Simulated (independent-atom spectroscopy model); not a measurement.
**Li₄H₄Rh: electron backscattering and penetration**

Material: Li₄H₄Rh, density 2.708 g/cm³ (from a cell in the Crystallography Open Database). Monte Carlo simulation with 6000 electron tracks, free-atom Dirac elastic cross sections and the Joy-Luo stopping power; no straggling, secondaries or channelling.

Beam tilt 70° from the normal.

```csv
beam (keV),backscatter coefficient,mean exit energy / beam energy,depth holding 99 % of tracks (nm),median deposition depth (nm),radius holding 90 % of exits (nm)
5,0.55,0.77,290,64,200
10,0.57,0.79,880,210,570
25,0.58,0.82,4100,1000,2400
```

Run: 0.80 s of CPU time on 1 thread of Intel(R) Xeon(R) Processor @ 2.60GHz (shared host), peak memory 0.87 GiB.
